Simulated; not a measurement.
CaTiHO$_{2}$:
```cif
data_HCaO2Ti
_chemical_formula_sum 'Ca1 Ti1 O2 H1'
_space_group_name_H-M_alt 'P4/mmm'
_space_group_IT_number 123
_space_group_name_Hall '-P 4 2'
_cell_length_a 3.89777
_cell_length_b 3.89777
_cell_length_c 3.53164
_cell_angle_alpha 90.000
_cell_angle_beta 90.000
_cell_angle_gamma 90.000
loop_
_atom_site_label
_atom_site_type_symbol
_atom_site_symmetry_multiplicity
_atom_site_Wyckoff_symbol
_atom_site_fract_x
_atom_site_fract_y
_atom_site_fract_z
_atom_site_occupancy
Ca1 Ca 1 d 0.50000 0.50000 0.50000 1
Ti1 Ti 1 a 0.00000 0.00000 0.00000 1
O1 O 2 f 0.00000 0.50000 0.00000 1
H1 H 1 b 0.00000 0.00000 0.50000 1
```

Relaxed with PBEsol (plane waves, PAW). Indices refer to the conventional cell of P4/mmm, a = 3.8978 Å, b = 3.8978 Å, c = 3.5316 Å, α = 90.00°, β = 90.00°, γ = 90.00°.

Q: Simulate the powder diffraction pattern (neutron, λ = 1.5401 Å; lines above 1 %) up to 2θ = 90°.

A: Simulated powder pattern, neutron, λ = 1.5401 Å (kinematic, ideal powder, no thermal factors, coherent scattering alone; the 30 strongest lines at most, above 1 %, up to 2θ = 90°):

```
2θ (°)  d (Å)  I/Imax (%)    hkl
------  -----  ----------  -----
22.79   3.898          85  (100)
25.19   3.532          13  (001)
32.45   2.756          61  (110)
34.22   2.617          14  (101)
41.51   2.173         100  (111)
46.55   1.949          13  (200)
51.71   1.766         5.6  (002)
52.43   1.743          37  (210)
53.65   1.706          13  (201)
57.21   1.608          32  (102)
59.03   1.563          11  (211)
62.38   1.487          40  (112)
67.94   1.378         7.4  (220)
72.10   1.309          14  (202)
72.70   1.299          11  (300)
73.71   1.284         8.3  (221)
76.74   1.241          43  (212)
77.33   1.233          30  (310)
78.32   1.219         3.7  (301)
81.71   1.177         1.8  (003)
82.86   1.164          72  (311)
86.21   1.127         3.4  (103)
```

The start of the workflow was typed in or built on a structure type; neither database checked (COD, Materials Project) lists it. Whether it is the stable phase at ambient conditions was not checked. The PBEsol relaxation kept the symmetry of its start; its stability against distortions is not shown here. The workflow began spin-polarised and lost its moments. The cell computed holds one magnetic atom, so no antiferromagnetic order was within reach.

Potentials: the earlier of the program's two PAW sets. The files were generated under PBE; for other functionals the program regenerates the frozen cores, and for LDA and PBEsol the local potential too.
